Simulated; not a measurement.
Relaxed SrO2 (space group I4/mmm):

```
SrO2
1.0
   -1.73775     1.73775     3.23088
    1.73775    -1.73775     3.23088
    1.73775     1.73775    -3.23088
Sr O
1 2
Direct
  0.00000   0.00000   0.00000
  0.38711   0.38711   0.00000
  0.61289   0.61289   0.00000
```

The atoms are displaced by Q × the pattern below (from a DFPT mode at Γ, largest move 1; Q in Å), at fixed cell. It is one choice among 2 degenerate patterns.

| atom | x | y | z |
|---|---|---|---|
| Sr1 | 0.000 | 0.365 | 0.000 |
| O2 | 0.000 | -1.000 | 0.000 |
| O3 | 0.000 | -1.000 | 0.000 |

Method: LDA (plane waves to 420 eV, PAW, scalar-relativistic). k mesh 13×13×13 (Γ-centred), Fermi-Dirac smearing 0.05 eV. E stands for the smeared free energy. SrO2 was relaxed with its symmetry unable to fall. The zero of ΔE is the undisplaced structure.

```tsv
Q (Å)	ΔE (meV/cell)
-0.100	38.0
-0.067	16.7
-0.033	4.1
0.000	0.0
0.033	4.1
0.067	16.7
0.100	38.0
```

Which DFPT wavenumber at Γ belongs to this mode?
A) 73 cm⁻¹
B) 968 cm⁻¹
C) 215 cm⁻¹
D) 182 cm⁻¹

C, 215 cm⁻¹. The curvature of the scan gives 215 cm⁻¹

(A displaced cell: forces are minus the slopes of the energy, force constants its curvatures, and phonons follow from these.)
